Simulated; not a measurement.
Below is a relaxed structure of IrRu3. The cell was found from a structure generator's guess, not taken from experiment.

All numbers below come from DFT PBE, scalar-relativistic, plane waves, PAW. Cutoff 420 eV, Γ-centred mesh, Gaussian smearing, no spin polarisation.

```cif
data_structure
_symmetry_space_group_name_H-M 'P 1'
_symmetry_Int_Tables_number 1
_cell_length_a 4.6851
_cell_length_b 4.6851
_cell_length_c 2.7015
_cell_angle_alpha 90.000
_cell_angle_beta 90.000
_cell_angle_gamma 109.480
_cell_volume 55.90
loop_
_atom_site_label
_atom_site_type_symbol
_atom_site_fract_x
_atom_site_fract_y
_atom_site_fract_z
_atom_site_occupancy
Ru1 Ru 0.00000 0.50000 0.00000 1
Ru2 Ru 0.50000 0.50000 0.50000 1
Ru3 Ru 0.50000 0.00000 0.00000 1
Ir1 Ir 0.00000 0.00000 0.50000 1
```

Formation energies are uncorrected and refer to the elements' standard structures at the same level.

Question: What space group does it have?

Answer: Cmmm (No. 65), with Ru and Ir ordered on fcc sites. Conventional cell: a = 5.409 Å, b = 7.651 Å, c = 2.702 Å. Around Ru on a site of symmetry 2/m lie 8 Ru at 2.70 Å and 4 Ir at 2.70 Å; around Ru on a site of symmetry mmm lie 10 Ru at 2.70 Å and 2 Ir at 2.70 Å; Ir has 2 Ir at 2.70 Å and 10 Ru at 2.70 Å.

Question: How far does it lie from the elements in energy?

Answer: +0.03 eV/atom. A positive value: parting into the elements would lower its energy.

Question: Is it a metal?

Answer: Yes, bands cross the Fermi level on the 10×10×18 mesh.

The last run used a 10×10×18 mesh (in the run's order of axes) for its 4-atom cell and Gaussian smearing of 0.10 eV. For metals, differences of a few meV/atom aren't resolved. Spin–orbit coupling, which can matter for Ir, is left out. A later test with randomly moved atoms came back to the same energy, though modes that don't fit the test's cell weren't probed.

Wall time of the runs with 4 atoms in the input, where recorded: PBE single point (2 runs), 3 to 12 s each; PBE cell relaxation, 2.2 min. They ran on one thread of AMD EPYC 7R43 (Zen 3). Launch command: `dft run input.yaml --threads 1 --pin off --max-ram 3072MiB --backend cpu --events-out ev --progress --plain --runs-dir out`. Each time covers all that its run computed. The hosts were shared, and the program was a development build.
